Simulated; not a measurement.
V2OSe2:
```yaml
crystal:
  lattice:
    - [3.90443, 0.00000, 0.00000]
    - [0.00000, 3.90443, 0.00000]
    - [0.00000, 0.00000, 33.00000]
  atoms:
    - { symbol: O, position: [0.00000, 0.00000, 0.50000] }
    - { symbol: V, position: [0.00000, 0.50000, 0.50000] }
    - { symbol: V, position: [0.50000, 0.00000, 0.50000] }
    - { symbol: Se, position: [0.50000, 0.50000, 0.55186] }
    - { symbol: Se, position: [0.50000, 0.50000, 0.44814] }
```
The run is spin-polarised; directions of the spins, atom by atom: 0 ↑ ↓ 0 0.
Free-standing layer in the xy plane with vacuum along z and no interaction between images.

Relaxed with r²SCAN+D4. Special points in fractions of this cell's reciprocal vectors: M (0.500, 0.500, 0.000); Γ (0.000, 0.000, 0.000); X (0.000, 0.500, 0.000).

Problem. List the band energies nearest the Fermi level at these points for r²SCAN+D4 (plane waves, PAW).

Solution. In eV from the Fermi level; about four levels below and three above (degenerate sets whole), none deeper than 8.9 eV; points with the same levels are listed once.

| k | below | above |
|---|---|---|
| M ↑ | -2.64 -2.29 -1.13 -0.28 | 1.03 1.48 2.43 |
| Γ ↑ | -1.09 -1.08 -1.06 -0.98 | 0.37 1.15 1.60 |
| X ↑ | -2.11 -1.88 -1.79 -0.81 | 0.23 0.96 1.20 |
| X ↓ | -2.10 -1.98 -0.90 -0.43 | 0.39 1.75 1.93 |

Space group P4/mmm (V2Se2O-type). The layer was typed in or built on a layer type; whether it exists free-standing was not checked. The cell was relaxed with r²SCAN+D4 under the symmetry of its start, as lowered by the spin order; whether a distortion lowers the energy is not shown. Magnetic state: antiferromagnetic, chosen from 3 collinear starts compared on coarse meshes (ties went to the first, and starts can fall back to one state), not a proven ground state. Other orbital occupations within this spin state were not tried. No Hubbard U is applied. The compound may be a true metal, but semilocal functionals without U, or a wrong spin order, can also close a gap. Point labels and valley counts follow the cell and symmetry of the run, lower than the named group. Scalar-relativistic: spin–orbit coupling is off unless named, which matters more the heavier the elements.

Potentials: the later of the program's two PAW sets.
